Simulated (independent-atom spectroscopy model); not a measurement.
# X-ray reflectivity of PbS / SiO₂

Model calculation of the specular X-ray reflectivity by Parratt recursion with Névot-Croce roughness and Henke factors; no beam divergence or background; θ is the grazing angle of incidence, not 2θ. Photon energy 8047.8 eV; layers from the top.

```tsv
layer	density (g/cm³)	thickness (nm)	roughness of its top (nm)
PbS	7.33	11.5	0.79
SiO₂	2.2	substrate	0.18
```

| θ (°) | log₁₀ R |
| --- | --- |
| 0.1 | -0.03 |
| 0.15 | -0.04 |
| 0.2 | -0.07 |
| 0.25 | -0.12 |
| 0.3 | -0.21 |
| 0.35 | -0.37 |
| 0.4 | -0.67 |
| 0.45 | -1.21 |
| 0.5 | -2.17 |
| 0.55 | -2.32 |
| 0.6 | -1.94 |
| 0.65 | -1.91 |
| 0.7 | -2.08 |
| 0.75 | -2.43 |
| 0.8 | -3.12 |
| 0.85 | -4.55 |
| 0.9 | -3.30 |
| 0.95 | -2.96 |
| 1 | -2.90 |
| 1.05 | -3.02 |
| 1.1 | -3.32 |
| 1.15 | -3.88 |
| 1.2 | -4.99 |
| 1.25 | -4.23 |
| 1.3 | -3.80 |
| 1.35 | -3.68 |
| 1.4 | -3.73 |
| 1.45 | -3.92 |
| 1.5 | -4.25 |
| 1.55 | -4.67 |
| 1.6 | -4.71 |
| 1.65 | -4.47 |
| 1.7 | -4.33 |
| 1.75 | -4.31 |
| 1.8 | -4.41 |
| 1.85 | -4.58 |
| 1.9 | -4.79 |
| 1.95 | -4.90 |
| 2 | -4.88 |
| 2.05 | -4.82 |
| 2.1 | -4.80 |
| 2.15 | -4.84 |
| 2.2 | -4.92 |
| 2.25 | -5.03 |
| 2.3 | -5.12 |
| 2.35 | -5.16 |
| 2.4 | -5.17 |
| 2.45 | -5.17 |
| 2.5 | -5.20 |
| 2.55 | -5.25 |
| 2.6 | -5.31 |
| 2.65 | -5.37 |
| 2.7 | -5.41 |
| 2.75 | -5.45 |
| 2.8 | -5.47 |
| 2.85 | -5.50 |
| 2.9 | -5.54 |
| 2.95 | -5.58 |
| 3 | -5.62 |
| 3.05 | -5.67 |

The reflectivity stays below one half from 0.35° on. Away from its ends the grid shows 5 minima deeper than 0.02 in log₁₀ R, and log₁₀ R is -5.7 at 3.05°.
